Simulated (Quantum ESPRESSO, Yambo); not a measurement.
# Quasiparticle gap of GaAlN2 at -3 % isotropic strain

```cif
data_AlGaN2
_chemical_formula_sum 'N2 Al1 Ga1'
_space_group_name_H-M_alt 'P-4m2'
_space_group_IT_number 115
_space_group_name_Hall 'P -4 -2'
_cell_length_a 3.04868
_cell_length_b 3.04868
_cell_length_c 4.29118
_cell_angle_alpha 90.000
_cell_angle_beta 90.000
_cell_angle_gamma 90.000
loop_
_atom_site_label
_atom_site_type_symbol
_atom_site_symmetry_multiplicity
_atom_site_Wyckoff_symbol
_atom_site_fract_x
_atom_site_fract_y
_atom_site_fract_z
_atom_site_occupancy
N1 N 2 g 0.00000 0.50000 0.26059 1
Al1 Al 1 c 0.50000 0.50000 0.50000 1
Ga1 Ga 1 a 0.00000 0.00000 0.00000 1
```

The PBEsol cell relaxed from Materials Project entry mp-1008556 was given an isotropic strain of -3 % on all lattice vectors, and the atoms were relaxed again.

Starting point: norm-conserving PBE (stringent potentials; Quantum ESPRESSO, 114 Ry, no spin-orbit coupling). G0W0 in Yambo: 4×4×4 Γ-centred k mesh, bands 5 to 197 and a 15 Ry block in the screening, 197 bands in G with the Bruneval-Gonze terminator, plasmon pole fitted at 27.2 eV.

| Property | Result |
|---|---|
| PBE gap along the band path | 3.38 eV |
| PBE gap between the mesh's edge points (Γ → M) | 3.38 eV |
| G0W0 gap between the same points | 4.52 eV |
| PBE smallest direct gap on the mesh (at Γ) | 3.54 eV |
| G0W0 direct gap at that point | 4.88 eV |

| k point | band | E PBE (eV) | E QP (eV) | shift (eV) | Z |
|---|---|---|---|---|---|
| Γ | VB | 0.00 | -0.82 | -0.82 | 0.80 |
| Γ | CB | 3.54 | 4.06 | 0.52 | 0.82 |
| M | VB | -2.47 | -3.65 | -1.19 | 0.79 |
| M | CB | 3.38 | 3.69 | 0.31 | 0.84 |
| A | VB | -3.53 | -4.86 | -1.33 | 0.79 |
| A | CB | 6.41 | 7.09 | 0.68 | 0.82 |

Energies count from the PBE valence-band maximum.

Convergence of the G0W0 settings was not tested.

Spin-orbit splittings are left out.

The structure is a Materials Project entry; no match was found in the copy of COD used, and its stability was not checked.
